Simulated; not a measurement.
Input and command of a calculation (plane waves; scalar-relativistic PAW potentials unless the input names others):

```yaml
crystal:
  lattice:
    - [6.7118, 0.0, 0.0]
    - [0.0, 6.7118, 0.0]
    - [0.0, 0.0, 6.7118]
  atoms:
    - { symbol: I, position: [0.0, 0.0, 0.0] }
    - { symbol: Te, position: [0.5, 0.5, 0.5] }
    - { symbol: Tl, position: [0.5, 0.5, 0.0] }
    - { symbol: Tl, position: [0.5, 0.0, 0.5] }
    - { symbol: Tl, position: [0.0, 0.5, 0.5] }
basis:
  ecutwfc: 420
kpoints:
  mp_grid: { grid: [4, 4, 4] }
hamiltonian:
  xc: lda
scf:
  occupations: { method: gaussian, width: 0.02 }
  mixing: { algorithm: msr1, beta: 0.9, ndim: 8 }
output:
  forces: true
  eigenvalues: true
  stress: true
```

```bash
dft run input.yaml --threads 1 --pin off --max-ram 1228MiB --backend cpu --events-out ev --progress --plain --runs-dir out
```

Abridged log:
```
Basis set: ecut = 420 eV, 5887 PW (Γ)
Bands: 44, of which v1, the nominal top of the filled ones, is band 36 counted from 1 (35 counted from 0)
Symmetry: 48 space group operations
k-points: 10 of 64
SCF iter   1: F=—  HF=-47621.650261 eV  |F-HF|=—  |Δ(HF+E_count)|=         —  Δρ=4.98e-3  dr2=1.96e-1  ethr=1.77e-3  ⟨swp⟩=8.9  Hψ=1761  notcnv=0  defer=1
SCF iter   2: F=—  HF=-47621.601605 eV  |F-HF|=—  |Δ(HF+E_count)|=   4.87e-2  Δρ=2.58e-3  dr2=5.68e-2  ethr=2.73e-4  ⟨swp⟩=4.0  Hψ=1015  notcnv=0  defer=15
SCF iter   3: F=—  HF=-47621.586530 eV  |F-HF|=—  |Δ(HF+E_count)|=   1.51e-2  Δρ=5.88e-4  dr2=3.64e-3  ethr=7.89e-5  ⟨swp⟩=3.0  Hψ=858  notcnv=0  defer=5
automatic band count: iteration 3 solves 43 bands in place of 44: the levels show a gap, and the empty bands left out lie too high to hold charge; the band table lists the bands solved (type scf.n_extra_bands for more)
SCF iter   4: F=—  HF=-47621.585499 eV  |F-HF|=—  |Δ(HF+E_count)|=   1.03e-3  Δρ=2.19e-4  dr2=3.15e-4  ethr=5.05e-6  ⟨swp⟩=2.0  Hψ=763  notcnv=0  defer=5
SCF iter   5: F=—  HF=-47621.585425 eV  |F-HF|=—  |Δ(HF+E_count)|=   7.37e-5  Δρ=5.87e-5  dr2=2.10e-5  ethr=4.38e-7  ⟨swp⟩=2.0  Hψ=794  notcnv=0  defer=5
SCF iter   6: F=—  HF=-47621.585400 eV  |F-HF|=—  |Δ(HF+E_count)|=   2.45e-5  Δρ=1.64e-5  dr2=1.85e-6  ethr=2.92e-8  ⟨swp⟩=2.0  Hψ=738  notcnv=0  defer=5
SCF iter   7: F=—  HF=-47621.585401 eV  |F-HF|=—  |Δ(HF+E_count)|=   5.38e-7  Δρ=6.43e-6  dr2=2.32e-7  ethr=2.57e-9  ⟨swp⟩=2.0  Hψ=785  notcnv=0  defer=5
SCF iter   8: F=-47621.585401 eV  HF=-47621.585401 eV  |F-HF|=1.07e-8  |Δ(HF+E_count)|=   9.47e-8  Δρ=1.87e-6  dr2=1.54e-8  ethr=1.39e-10  ⟨swp⟩=9.3  Hψ=1759  notcnv=0
SCF 1 converged in 8 iterations: F = -47621.585401 eV  dr2 = 1.54e-8
SCF converged after 8 iterations
Free energy (F): -47621.585401 eV
Harris-Foulkes:  -47621.585401 eV  (|F-HF|=1.07e-8)
Internal energy: -47621.585401 eV  (E = F + TS)
E sigma→0 (E₀):  -47621.585401 eV
Fermi energy:    2.704564 eV
--- Forces (eV/Å), atoms counted from 1 ---
  atom   1  I      0.00000000     0.00000000     0.00000000
  atom   2  Te     0.00000000     0.00000000     0.00000000
  atom   3  Tl     0.00000000     0.00000000     0.00000000
  atom   4  Tl     0.00000000     0.00000000     0.00000000
  atom   5  Tl     0.00000000     0.00000000     0.00000000
--- Stress (GPa, compression-positive) ---
       -1.860938       0.000000       0.000000
        0.000000      -1.860938       0.000000
        0.000000       0.000000      -1.860938
  P = ⅓ Tr σ = -1.8609 GPa (-18.609 kbar)
```

Apart from outputs and empty bands, the input differs from a reference run on usual settings in scf.mixing.algorithm: not typed → "msr1"; scf.mixing.beta: not typed → 0.9; scf.mixing.ndim: not typed → 8. The reference, at the same geometry (not necessarily relaxed), gave pressure -1.86 GPa, largest force 0.000 eV/Å, gap on the mesh 0.19 eV. This run converged in 8 SCF iterations (reference: 8) with an energy at zero smearing within 0.01 meV/atom of the reference's, pressure -1.86 GPa, largest force 0.000 eV/Å, gap on the mesh 0.19 eV.

Timing: of two timed runs behind this (inputs of 5 atoms), the shorter took 6.8 s of wall time and the longer 6.9 s, on one thread (processor not recorded). Among them: LDA single point, 6.8 s. The program was a development build.
